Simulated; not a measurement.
Here is the system:

SiC:
Space group Pm-3m (No. 221); a = 2.6195 Å, b = 2.6195 Å, c = 2.6195 Å, α = 90.00°, β = 90.00°, γ = 90.00°

```csv
atom,site,symmetry,x,y,z
Si,1a,m-3m,0.0000,0.0000,0.0000
C,1b,m-3m,0.5000,0.5000,0.5000
```

This is the PBEsol-relaxed structure.

Question: All from DFT-PBEsol with PAW potentials, unless another level is named. Estimate the bulk modulus (Birch–Murnaghan fit).

Answer: 184 GPa.

Question: Predict the elastic constants (relaxed ions, GPa).

Answer: C11 = 269, C12 = 142, C44 = -75.3.

The cell is a constructed one: a structure type filled with these elements; neither database checked (COD, Materials Project) lists it. It is not the phase usual at ambient conditions (space group No. 186, 216). The PBEsol relaxation kept the symmetry of its start. At this level the phase is dynamically unstable (imaginary phonons). As this level gives no gap, shear constants depend on the k-mesh and smearing (Fermi–Dirac, 0.1 eV here).

Potentials: the earlier of the program's two PAW sets. The files were generated under PBE; for other functionals the program regenerates the frozen cores, and for LDA and PBEsol the local potential too.
